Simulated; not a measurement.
## Energy against volume for Ba (bcc, W type)

Ba (bcc, W type)

```
CELL_PARAMETERS angstrom
     -2.51060     2.51060     2.51060
      2.51060    -2.51060     2.51060
      2.51060     2.51060    -2.51060
ATOMIC_POSITIONS crystal
  Ba 0.00000 0.00000 0.00000
```

This relaxed cell (volume V₀) is scaled evenly in all directions, its shape held. Symmetry pins the atoms to their sites.

These are PBE (plane waves to 420 eV, PAW, scalar-relativistic) values and carry that method's errors. k mesh 13×13×13 (Γ-centred), Fermi-Dirac smearing 0.05 eV. Energies are smeared free energies. Compression counts positive. Ba was relaxed with its symmetry unable to fall. The relaxation of Ba began in Cmcm and ended in this group. ΔE is measured from the relaxed starting cell.

```tsv
V/V₀	ΔE (meV/atom)	P (GPa)
0.900	20	1.1
0.920	12	0.8
0.940	7	0.6
0.960	3	0.4
0.980	1	0.2
1.000	0	0.0
1.020	1	-0.2
1.040	3	-0.3
1.060	6	-0.5
1.080	10	-0.6
1.100	15	-0.7
```

What the scan shows:

- Pressure at the smallest volume: 1.1 GPa
- Energy cost of the largest compression: 20 meV/atom
- Energy cost of the largest expansion: 15 meV/atom
- Bulk modulus B₀ (third-order Birch-Murnaghan fit): 8.8 GPa
- Pressure derivative B₀′ (fit): 2.9
- Equilibrium volume of the fit: 63.30 Å³/atom
- Pressure for 5 % compression (fit): 0.5 GPa

(Under strain, the slope of the energy per volume gives the stress and its curvature an elastic modulus.)
